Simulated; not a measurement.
One stationary structure of Ru. These are PBE (plane waves to 420 eV, PAW, scalar-relativistic) values and carry that method's errors.

```cif
data_Ru2
_chemical_formula_sum 'Ru2'
_space_group_name_H-M_alt 'P 1'
_space_group_IT_number 1
_cell_length_a 2.72202
_cell_length_b 2.72202
_cell_length_c 4.29076
_cell_angle_alpha 90.000
_cell_angle_beta 90.000
_cell_angle_gamma 120.000
loop_
_space_group_symop_operation_xyz
  'x, y, z'
loop_
_atom_site_label
_atom_site_type_symbol
_atom_site_fract_x
_atom_site_fract_y
_atom_site_fract_z
_atom_site_occupancy
Ru1 Ru 0.66667 0.33333 0.25000 1
Ru2 Ru 0.33333 0.66667 0.75000 1
```

Find the space group and the Wyckoff positions (tolerance 0.01 Å).

Space group P6₃/mmc (No. 194); a = 2.722 Å, b = 2.722 Å, c = 4.291 Å, α = 90.00°, β = 90.00°, γ = 120.00°

| atom | site | symmetry | x | y | z |
|---|---|---|---|---|---|
| Ru | 2d | -6m2 | 0.6667 | 0.3333 | 0.2500 |

This is the hcp (Mg type).

Give the shortest distances between elements (the closest pairs, up to four, under 3.6 Å).

Ru–Ru 2.66 Å.

Volume per atom: 13.77 Å³
Band gap: zero (metallic)
Density of states at the Fermi level: about 0.84 states/eV/atom (0.05 eV Fermi–Dirac broadening, 20×20×11 k-mesh)

No spin polarisation in the result.

It was reached from a disturbed copy of a I4₁/amd (No. 141) cell (AFLOW prototype A_tI4_141_a (A5, as in Sn)), against which it lies -0.91 eV/atom.
